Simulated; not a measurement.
KHgAs:
```
KHgAs
1.0
    4.61034     0.00000     0.00000
   -2.30517     3.99267     0.00000
    0.00000     0.00000    10.24583
K Hg As
2 2 2
Cartesian
  0.00000   0.00000   5.12291
  0.00000   0.00000   0.00000
  2.30517   1.33089   2.56146
  0.00000   2.66178   7.68437
  2.30517   1.33089   7.68437
  0.00000   2.66178   2.56146
```

Relaxed with PBE. Special points in fractions of this cell's reciprocal vectors: Γ (0.000, 0.000, 0.000); M (0.500, 0.000, 0.000); K (0.333, 0.333, 0.000); A (0.000, 0.000, 0.500); L (0.500, 0.000, 0.500); H (0.333, 0.333, 0.500).

Question: List the band energies nearest the Fermi level at these points for PBE (plane waves, PAW).

Answer: In eV from the Fermi level; about four levels below and three above (degenerate sets whole), none deeper than 8.9 eV; points with the same levels are listed once.

```tsv
k	below	above
Γ	-1.36 -1.21 -0.07 -0.07	0.08 0.08 2.40
M	-1.63 -1.55 -0.97 -0.74	1.14 1.35 1.56
K	-2.99 -2.67 -0.67 -0.67	1.83 1.83 3.36 3.36
A	0.00 0.00 0.00 0.00	3.10 3.10 4.23 4.23 4.23 4.23
L	-1.59 -1.59 -0.82 -0.82	1.34 1.34 1.64 1.64
H	-2.83 -2.83 -0.62 -0.62	1.60 1.60 3.55 3.55
```

Space group P6_3/mmc. The first step of the workflow began from a Materials Project structure, measured or hypothetical; the Crystallography Open Database files this formula in space group No. 194, but the cells were not matched. Whether it is the stable phase at ambient conditions was not checked. Symmetry was held in the PBE relaxation; its stability against distortions is not shown here. A small band overlap can be real or an error of a semilocal functional. Scalar-relativistic: spin–orbit coupling is off unless named, which matters more the heavier the elements.

Potentials: the later of the program's two PAW sets.
